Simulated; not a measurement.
# HgPd: single run

Launch command:

```bash
dft run input.yaml --threads 1 --pin off --max-ram 2560MiB --backend cpu --events-out ev --progress --plain --runs-dir out
```

The input file (plane waves):

```yaml
crystal:
  lattice:
    - [0.0, 2.80599337, 2.80599337]
    - [2.80599337, 0.0, 2.80599337]
    - [2.80599337, 2.80599337, 0.0]
  atoms:
    - { symbol: Hg, position: [0.0, 0.0, 0.0] }
    - { symbol: Pd, position: [0.25, 0.25, 0.25] }
  symmetry: { tolerance: 0.0003 }
kpoints:
  mp_grid: { grid: [6, 6, 6], shift: [0, 0, 0] }
magnetization:
  spin_polarized: false
scf:
  occupations: { method: fermi_dirac, width: 0.1275 }
hamiltonian:
  pseudopotentials: { kind: paw }
  xc: r2scan
basis:
  ecutwfc: 500
  ecutrho_ratio: 6
output:
  forces: true
  stress: true
  eigenvalues: true
  write_density: true
  write_potential: true
  elf: true
  volumetric_format: npy
```

Origin of the cell: a known structure type with other elements, at an estimated volume, so it need not be a known compound.

Output (shortened):

```
Pseudopotentials: kind: paw
Pseudopotential: Hg, paw, valence charge 20, recommended cutoff 500 eV (meta_gga), Hg.paw
Pseudopotential: Pd, paw, valence charge 18, recommended cutoff 500 eV (meta_gga), Pd.paw
Functional definition: r2SCAN
  exchange = r2scan_x(k0 = k0, k1 = k1, a1 = a1)
  correlation = r2scan_c
Crystal: 2 atoms, lattice volume = 44.187 Å³
Basis set: ecut = 500 eV, 1139 PW (Γ), exchange–correlation on 144×144×144 points (64 copies of the dense FFT grid, shifted against one another)
Bands: 23, of which v1, the nominal top of the filled ones, is band 19 counted from 1 (18 counted from 0)
Symmetry: 24 space group operations
Space group: F-43m (ITA 216), of the structure as read, at distance tolerance 1.1e-3 Å
[… 7 lines left out …]
Initial density: superposition of atomic densities (neutral atoms: chi_scale 0, normalization atom), corrected by the library's trained network
Functional: x = r2scan, c = r2scan; τ floored in thin density (d = 2e-4 eV/Å³)
SCF iter   1: F=—  HF=-20811.852418 eV  Δρ=1.60e-2  dr2=1.04e-1  dr2_τ=1.94e-2
SCF iter   2: F=—  HF=-20811.836776 eV  Δρ=6.95e-3  dr2=1.36e-2  dr2_τ=2.17e-3
SCF iter   3: F=—  HF=-20811.835618 eV  Δρ=2.78e-3  dr2=3.73e-3  dr2_τ=2.72e-4
SCF iter   4: F=—  HF=-20811.835046 eV  Δρ=7.34e-4  dr2=3.29e-4  dr2_τ=1.25e-5
SCF iter   5: F=—  HF=-20811.835087 eV  Δρ=2.81e-4  dr2=3.69e-5  dr2_τ=1.40e-6
SCF iter   6: F=—  HF=-20811.835095 eV  Δρ=8.05e-5  dr2=2.57e-6  dr2_τ=2.05e-7
SCF iter   7: F=—  HF=-20811.835096 eV  Δρ=1.72e-5  dr2=1.36e-7  dr2_τ=1.11e-8
SCF iter   8: F=-20811.835096 eV  HF=-20811.835096 eV  Δρ=4.56e-6  dr2=1.44e-8  dr2_τ=1.83e-10
SCF 1 converged in 8 iterations: F = -20811.835096 eV  dr2 = 1.44e-8
SCF converged after 8 iterations
Free energy (F): -20811.835096 eV
Harris-Foulkes:  -20811.835096 eV  (|F-HF|=3.12e-9)
Internal energy: -20811.792461 eV  (E = F + TS)
E sigma→0 (E₀):  -20811.813778 eV
Entropy (-TS):   -0.042635 eV (-21.318 meV/atom)
Fermi energy:    13.670711 eV
--- Per-component energies (eV) ---
  E_band       = -693.264110
  E_kinetic    = 1130.302400
  E_local      = -5421.226951  (includes V_loc(G=0)·N_el)
  E_nonlocal   = 293.511666
  E_hartree    = 2302.761640
  E_xc         = -370.557899
  E_vxc        = -525.343480  (∫ρ·V_xc dr)
  E_paw        = -13746.591674  (= ΣΔE_a)
  E_vpaw       = -813.386246  (= ΣTr[D̂ρ^β])
  E_aug_tail   = 0.000074  (compensation charges beyond the density's cutoff)
  E_vtau       = 37.349902  (kinetic-family band-sum trace: ∫τ·v_τ [+ j·A + Jᵃ·Aᵃ] dr)
  E_ewald      = -4999.390703
  E_core_change = -0.601014  (= ΣΔE_core)
  E_smearing   = -0.042635  (= −TS)
  Σ components = -20811.835096   (vs F -20811.835096, Δ=0.00e0)
--- Forces (eV/Å), atoms counted from 1 ---
  atom   1  Hg     0.000000    -0.000000     0.000000
  atom   2  Pd    -0.000000     0.000000    -0.000000
  max |Σ_I F_I| component: 2.04e-16 eV/Å
--- Stress (GPa, compression-positive) ---
       24.747415      -0.000000       0.000000
       -0.000000      24.747415      -0.000000
        0.000000      -0.000000      24.747415
  P = ⅓ Tr σ = 24.7474 GPa (247.474 kbar)
```

Caveats: no spin-orbit coupling, though heavy elements are present; the k mesh is coarse if the cell is a metal.

It ran for 2.7 s on 1 thread of Intel(R) Xeon(R) 6975P-C (Granite Rapids), on a shared host, peak memory 0.54 GiB, from the program's own first density.
